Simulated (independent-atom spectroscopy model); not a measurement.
## MgCo₂: electron backscattering and penetration

Material: MgCo₂, density 6.003 g/cm³ (from a DFT-relaxed cell). Monte Carlo simulation with 6000 electron tracks, free-atom Dirac elastic cross sections and the Joy-Luo stopping power; no straggling, secondaries or channelling.

Beam tilt 60° from the normal.

```tsv
beam (keV)	backscatter coefficient	mean exit energy / beam energy	depth holding 99 % of tracks (nm)	median deposition depth (nm)	radius holding 90 % of exits (nm)
7	0.47	0.75	230	61	150
25	0.48	0.77	2000	530	1300
30	0.47	0.77	2700	740	1800
```

Run: 1.5 s of CPU time on 1 thread of Intel(R) Xeon(R) Processor @ 2.60GHz (shared host), peak memory 0.87 GiB.
